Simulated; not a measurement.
TaO$_{3}$: dependence on the spin–orbit coupling

Method: DFT PBE, plane waves, PAW. The atoms stay where they are, in a cell that isn't relaxed at these levels; pressure is positive in compression. “Off” is scalar-relativistic.

```
Ta O
1.0
     3.96034    0.00000    0.00000
     0.00000    3.96034    0.00000
     0.00000    0.00000    3.96034
Ta O
1 3
Direct
  0.50000 0.50000 0.50000
  0.00000 0.50000 0.50000
  0.50000 0.50000 0.00000
  0.50000 0.00000 0.50000
```

```json
{"plane-wave cutoff": "420 eV", "Γ-centred k-mesh": "10×10×10", "occupation rule": "Gaussian smearing, 0.1 eV", "list of starting moments (μB, in atom order)": "0 0.36 0.36 0.36", "check for lower electronic states after the SCF": "on"}
```

| spin–orbit coupling | gap on mesh (eV) | P (GPa) |
| --- | --- | --- |
| off | metal | -0.6 |

Q: What do the runs give for on?

A: They give:

| spin–orbit coupling | gap on mesh (eV) | P (GPa) |
| --- | --- | --- |
| on | metal | -0.8 |

Wall time of the runs with 4 atoms in the input: PBE single point, 11 s on one thread of Arm Neoverse V2; PBE single point with spin-orbit coupling, 54 s on one thread of AMD EPYC 9R45 (Zen 5). This isn't a like-for-like benchmark. The hosts were shared, so the times are rough. The program was a development build.
